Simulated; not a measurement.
Bi₂Te₃:
```yaml
crystal:
  lattice:
    - [4.43304, 0.00000, 0.00000]
    - [-2.21652, 3.83913, 0.00000]
    - [0.00000, 0.00000, 11.14686]
  atoms:
    - { symbol: Bi, position: [0.33333, 0.66667, 0.18485] }
    - { symbol: Bi, position: [0.66667, 0.33333, 0.81515] }
    - { symbol: Te, position: [0.00000, 0.00000, 0.00000] }
    - { symbol: Te, position: [0.33333, 0.66667, 0.66052] }
    - { symbol: Te, position: [0.66667, 0.33333, 0.33948] }
```

This is the PBE-relaxed structure. Cartesian axes are those of the cell as given.

**Question.** All from PBE in a plane-wave PAW code, unless another level is named. Estimate the formation energy from the elements (no fitted shifts).

**Answer.** -23 kJ/mol of atoms.

**Question.** Predict the band gap.

**Answer.** 0.73 eV (indirect).

**Question.** Give the hole effective mass.

**Answer.** 0.23, 0.51, 1.2 mₑ (principal values).

**Question.** Next, the valence-band maximum?

**Answer.** off the standard path, at k = (0.000, 0.135, 0.372).

**Question.** Give the conduction-band minimum.

**Answer.** at Γ.

**Question.** And the weight of the conduction-edge state by species (Voronoi cells)?

**Answer.** Bi 63 %, Te 37 %.

Space group P-3m1 (La2O3 or Ni2Al3 type). The cell is a constructed one: a structure type filled with these elements; neither database checked (COD, Materials Project) lists it. It is not the phase usual at ambient conditions (space group No. 166). Symmetry was held in the PBE relaxation; its stability against distortions is not shown here. The references are the lowest solids computed at this level, not always the standard phases. Scalar-relativistic: spin–orbit coupling is off unless named, which matters more the heavier the elements.

Potentials: the later of the program's two PAW sets.
